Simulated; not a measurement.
Unnamed-code input:

Unnamed-code input:
```yaml
crystal:
  lattice:
    - [-1.5653718026, 1.5653718026, 1.5653718026]
    - [1.5653718026, -1.5653718026, 1.5653718026]
    - [1.5653718026, 1.5653718026, -1.5653718026]
  atoms:
    - { symbol: Mo, position: [0.0, 0.0, 0.0] }
kpoints:
  mp_grid: { grid: [18, 18, 18] }
basis: { xc_grid: 2 }
hamiltonian:
  xc: pbesol
  pseudopotentials: { kind: paw }
scf:
  occupations: { method: gaussian, width: 0.1 }
relax:
  f_tol: 0.01
  max_steps: 60
  cell: { stress_tol: 0.015 }
output: { eigenvalues: true }
```

Output (shortened):

```
Relaxation: its limit of steps is 60 (relax.max_steps)
Pseudopotentials: kind: paw
Pseudopotential: Mo, paw, valence charge 14
Functional definition: PBEsol
Crystal: 1 atoms, lattice volume = 15.343 Å³
Basis set: ecut = 420 eV, 321 PW (Γ), exchange–correlation on 40×40×40 points (8 copies of the dense FFT grid, shifted against one another)
Bands: 11, of which v1, the nominal top of the filled ones, is band 7 counted from 1 (6 counted from 0)
Symmetry: 48 space group operations
Space group: Im-3m (ITA 229), of the structure as read, at distance tolerance 2.5e-5 Å
k-points: 195 of 5832
PAW frozen core: Mo, regenerated for the run's functional, and the local potential with it
Initial wavefunctions: pseudopotential atomic-orbital guess
Eigensolver: davidson
Functional: x = pbesol(κ = 0.804, μ = 0.12345679012345678), c = pbesol(β = 0.046)
SCF iter   1: F=—  HF=-4897.471230 eV  |F-HF|=—  |Δ(HF+E_count)|=         —  Δρ=6.09e-3  dr2=3.89e-3  ethr=1.77e-3  ⟨swp⟩=5.0  Hψ=12569  notcnv=0
all-band conjugate gradients solve this SCF's bands
preconditioner: auto → none
SCF iter   2: F=—  HF=-4897.469865 eV  |F-HF|=—  |Δ(HF+E_count)|=   1.37e-3  Δρ=2.27e-3  dr2=2.12e-4  ethr=2.78e-5  ⟨swp⟩=2.3  Hψ=4670  notcnv=0
SCF iter   3: F=—  HF=-4897.469843 eV  |F-HF|=—  |Δ(HF+E_count)|=   2.15e-5  Δρ=8.97e-4  dr2=3.16e-5  ethr=1.52e-6  ⟨swp⟩=1.0  Hψ=2125  notcnv=0
SCF iter   4: F=—  HF=-4897.469842 eV  |F-HF|=—  |Δ(HF+E_count)|=   8.12e-7  Δρ=4.31e-5  dr2=8.95e-8  ethr=2.26e-7  ⟨swp⟩=1.2  Hψ=2372  notcnv=0
iter 5 did not close the SCF: its close was put off for the readings that it lacked (scf_convergence_deferred on its scf_iter line)
SCF iter   5: F=-4897.469842 eV  HF=-4897.469842 eV  |F-HF|=1.59e-9  |Δ(HF+E_count)|=   6.56e-8  Δρ=4.90e-6  dr2=2.69e-9  ethr=6.39e-10  ⟨swp⟩=2.2  Hψ=3099  notcnv=0
SCF iter   6: F=-4897.469842 eV  HF=-4897.469842 eV  |F-HF|=8.19e-12  |Δ(HF+E_count)|=  6.05e-10  Δρ=8.78e-7  dr2=4.71e-11  ethr=1.92e-11  ⟨swp⟩=2.1  Hψ=6675  notcnv=0
SCF 1 converged in 6 iterations: F = -4897.469842 eV  dr2 = 4.71e-11
relax step   1: F+E_penalty+E_count = -4897.46984229 eV  Δ(F+E_penalty+E_count) = +0.000e0 eV  max|allowed force component| = 0.000e0 eV/Å  Δτ_max = 0.0000 Å  P = -0.382 GPa  Ω = 15.343 Å³  (6 SCF iters, dr2 threshold 1.00e-7 eV, accepted)
density extrapolation: transplant  |δρ|_rms = 7.456e-2 e/Å³  SAD shift = 4.627e-3 e/Å³
Crystal: 1 atoms, lattice volume = 15.283 Å³
Initial density: handed on by an earlier stage of this run
Initial wavefunctions: those handed on with the density
iter 1 solved again at ethr=2.84e-8 eV; its pass at ethr=3.10e-3 eV (dr2=3.97e-6 eV) is discarded
SCF iter   1: F=—  HF=-4897.469788 eV  |F-HF|=—  |Δ(HF+E_count)|=         —  Δρ=2.36e-4  dr2=3.01e-6  ethr=2.84e-8  ⟨swp⟩=2.0  Hψ=14742  notcnv=0
preconditioner: auto → none
SCF iter   2: F=—  HF=-4897.469789 eV  |F-HF|=—  |Δ(HF+E_count)|=   9.79e-7  Δρ=1.18e-4  dr2=6.74e-7  ethr=2.15e-8  ⟨swp⟩=1.0  Hψ=2145  notcnv=0
SCF iter   3: F=-4897.469789 eV  HF=-4897.469789 eV  |F-HF|=3.03e-8  |Δ(HF+E_count)|=   4.10e-7  Δρ=1.59e-5  dr2=3.59e-8  ethr=7.14e-10  ⟨swp⟩=2.7  Hψ=7626  notcnv=0
SCF 2 converged in 3 iterations: F = -4897.469789 eV  dr2 = 3.59e-8
relax step   2: F+E_penalty+E_count = -4897.46978900 eV  Δ(F+E_penalty+E_count) = +5.330e-5 eV  max|allowed force component| = 0.000e0 eV/Å  Δτ_max = 0.0000 Å  P = +0.729 GPa  Ω = 15.283 Å³  energy of the carried Pulay correction = +1.068e-5 eV  (3 SCF iters, dr2 threshold 1.00e-7 eV, rejected (line search))
density extrapolation: transplant  |δρ|_rms = 7.466e-2 e/Å³  SAD shift = 3.034e-3 e/Å³
Crystal: 1 atoms, lattice volume = 15.322 Å³
iter 1 solved again at ethr=1.26e-8 eV; its pass at ethr=3.10e-3 eV (dr2=1.76e-6 eV) is discarded
SCF iter   1: F=—  HF=-4897.469870 eV  |F-HF|=—  |Δ(HF+E_count)|=         —  Δρ=1.55e-4  dr2=1.24e-6  ethr=1.26e-8  ⟨swp⟩=2.0  Hψ=14739  notcnv=0
preconditioner: auto → none
SCF iter   2: F=—  HF=-4897.469871 eV  |F-HF|=—  |Δ(HF+E_count)|=   3.83e-7  Δρ=7.56e-5  dr2=2.83e-7  ethr=8.86e-9  ⟨swp⟩=1.0  Hψ=2145  notcnv=0
SCF iter   3: F=—  HF=-4897.469871 eV  |F-HF|=—  |Δ(HF+E_count)|=   1.57e-7  Δρ=2.99e-6  dr2=4.45e-10  ethr=2.02e-9  ⟨swp⟩=1.0  Hψ=2145  notcnv=0
SCF iter   4: F=—  HF=-4897.469871 eV  |F-HF|=—  |Δ(HF+E_count)|=  2.84e-10  Δρ=1.44e-6  dr2=2.82e-10  ethr=3.18e-12  ⟨swp⟩=2.0  Hψ=3520  notcnv=0
SCF iter   5: F=—  HF=-4897.469871 eV  |F-HF|=—  |Δ(HF+E_count)|=  1.13e-10  Δρ=2.15e-7  dr2=3.92e-12  ethr=2.01e-12  ⟨swp⟩=2.4  Hψ=3263  notcnv=0
SCF iter   6: F=-4897.469871 eV  HF=-4897.469871 eV  |F-HF|=2.73e-12  |Δ(HF+E_count)|=  9.09e-13  Δρ=2.54e-8  dr2=3.23e-14  ethr=1.00e-12  ⟨swp⟩=4.7  Hψ=7095  notcnv=0
SCF 3 converged in 6 iterations: F = -4897.469871 eV  dr2 = 3.23e-14
relax step   3: F+E_penalty+E_count = -4897.46987091 eV  Δ(F+E_penalty+E_count) = -2.861e-5 eV  max|allowed force component| = 0.000e0 eV/Å  Δτ_max = 0.0000 Å  P = -0.002 GPa  Ω = 15.322 Å³  energy of the carried Pulay correction = +3.677e-6 eV  (6 SCF iters, accepted)
Crystal: 1 atoms, lattice volume = 15.322 Å³
Initial wavefunctions: pseudopotential atomic-orbital guess (no wavefunctions were taken with the density)
iter 1 solved again at ethr=2.64e-8 eV; its pass at ethr=3.10e-3 eV (dr2=3.70e-6 eV) is discarded
SCF iter   1: F=—  HF=-4897.469869 eV  |F-HF|=—  |Δ(HF+E_count)|=         —  Δρ=1.37e-6  dr2=3.23e-11  ethr=2.64e-8  ⟨swp⟩=3.2  Hψ=18861  notcnv=0
preconditioner: auto → none
SCF iter   2: F=—  HF=-4897.469868 eV  |F-HF|=—  |Δ(HF+E_count)|=   6.64e-7  Δρ=8.72e-7  dr2=1.73e-11  ethr=2.31e-13 (applied; sched 1.00e-12)  ⟨swp⟩=3.0  Hψ=4449  notcnv=0
SCF iter   3: F=—  HF=-4897.469868 eV  |F-HF|=—  |Δ(HF+E_count)|=  3.64e-12  Δρ=2.51e-7  dr2=5.60e-12  ethr=1.23e-13 (applied; sched 1.00e-12)  ⟨swp⟩=2.0  Hψ=3511  notcnv=0
SCF iter   4: F=-4897.469868 eV  HF=-4897.469868 eV  |F-HF|=9.09e-13  |Δ(HF+E_count)|=  2.73e-12  Δρ=1.27e-7  dr2=7.14e-13  ethr=1.00e-12  ⟨swp⟩=2.9  Hψ=8688  notcnv=0
SCF 4 converged in 4 iterations: F = -4897.469868 eV  dr2 = 7.14e-13
relax step   4: F+E_penalty+E_count = -4897.46986840 eV  Δ(F+E_penalty+E_count) = +2.507e-6 eV  max|allowed force component| = 0.000e0 eV/Å  Δτ_max = 0.0000 Å  P = -0.002 GPa  Ω = 15.322 Å³  stress off target by 2.41e-3 GPa  SCF on the basis re-selected at this cell (its energy is not comparable with the rows above)  (4 SCF iters)
basis re-selected at this cell: Δ(F+E_penalty+E_count) = +2.507e-6 eV, ΔP = +0.000 GPa vs the last step
SCF converged after 4 iterations
Stability not checked (too_few_readings)
Free energy (F): -4897.469868 eV
Harris-Foulkes:  -4897.469868 eV  (|F-HF|=9.09e-13)
Internal energy: -4897.467531 eV  (E = F + TS)
E sigma→0 (E₀):  -4897.468700 eV
Entropy (-TS):   -0.002337 eV (-2.337 meV/atom)
Fermi energy:    21.485412 eV
--- Per-component energies (eV) ---
  E_band       = -49.684238
  E_kinetic    = 441.627960
  E_local      = -770.611958  (includes V_loc(G=0)·N_el)
  E_nonlocal   = 144.563901
  E_hartree    = 254.407333
  E_xc         = -182.721522
  E_vxc        = -228.892911  (∫ρ·V_xc dr)
  E_paw        = -3143.837850  (= ΣΔE_a)
  E_vpaw       = -145.185950  (= ΣTr[D̂ρ^β])
  E_aug_tail   = 0.000041  (compensation charges beyond the density's cutoff)
  E_ewald      = -1641.104735
  E_core_change = 0.209299  (= ΣΔE_core)
  E_smearing   = -0.002337  (= −TS)
  E_closure    =  0.000000  (closes the sum)
  Σ components = -4897.469868   (vs F -4897.469868, Δ=0.00e0)
  [band-id]    e_kinetic+e_local+e_nonlocal+2·e_hartree+e_vxc+e_vpaw+e_augmentation_tail = -49.684252   (vs E_band -49.684238, Δ=-1.39e-5)
--- Forces (eV/Å), atoms counted from 1 ---
  atom   1  Mo     0.00000000     0.00000000     0.00000000
  max |Σ_I F_I| component: 0.0 eV/Å
--- Stress (GPa, compression-positive) ---
       -0.002410       0.000000       0.000000
        0.000000      -0.002410       0.000000
        0.000000       0.000000      -0.002410
  P = ⅓ Tr σ = -0.0024 GPa (-0.024 kbar)
  The stress holds the Pulay correction. Without it, at fixed plane waves, as pw.x and ABINIT print it: P = -0.0307 GPa
  The stress includes an estimate of the error left by incomplete SCF convergence (largest component 0.0001 GPa).
--- Band table (eV; the first three rows and the last of 195) ---
  k-point 0: bands = ["-39.7360", "-12.9679", "-12.9679", "-12.9679", "14.1274", "20.0601", "20.0601", "20.0601", "23.1456", "23.1456", "36.1567"]
  k-point 1: bands = ["-39.7275", "-13.0166", "-12.9828", "-12.9683", "14.2679", "19.9798", "20.0473", "20.1925", "23.0247", "23.1475", "36.2637"]
  k-point 2: bands = ["-39.7029", "-13.1556", "-13.0256", "-12.9694", "14.6682", "19.7570", "19.9907", "20.5842", "22.7600", "23.1586", "36.5235"]
  k-point 194: bands = ["-39.2455", "-13.9989", "-13.9989", "-13.9989", "15.8464", "15.8464", "25.5851", "25.5851", "25.5851", "30.6275", "30.6275"]
  band table: 11 of 11 bands, residual norms ≤ 1.0e-3 eV
--- Relaxed structure (3 steps of the walk, 2 accepted, 1 SCFs on fresh bases) ---
  F+E_penalty+E_count = -4897.46986840 eV   max|allowed force component| = 0.000e0 eV/Å   (the final SCF, on the basis selected at the relaxed cell)
to start a new deck from the relaxed geometry:
  cell:  # Å, volume = 15.3223 Å³
    - [-1.564665464499326, 1.564665464499326, 1.564665464499326]
    - [1.564665464499326, -1.564665464499326, 1.564665464499326]
    - [1.564665464499326, 1.564665464499326, -1.564665464499326]
  atoms:
    - { symbol: Mo, position: [0.0, 0.0, 0.0] }
```

Cost: around 9 core-seconds (rough) on shared cores.

The cell was relaxed with PBEsol under the symmetry of its start. The run is not spin-polarised. Spin–orbit coupling is left out wherever it is not named.

Potentials: the later of the program's two PAW sets.

The unnamed code is a plane-wave DFT program.
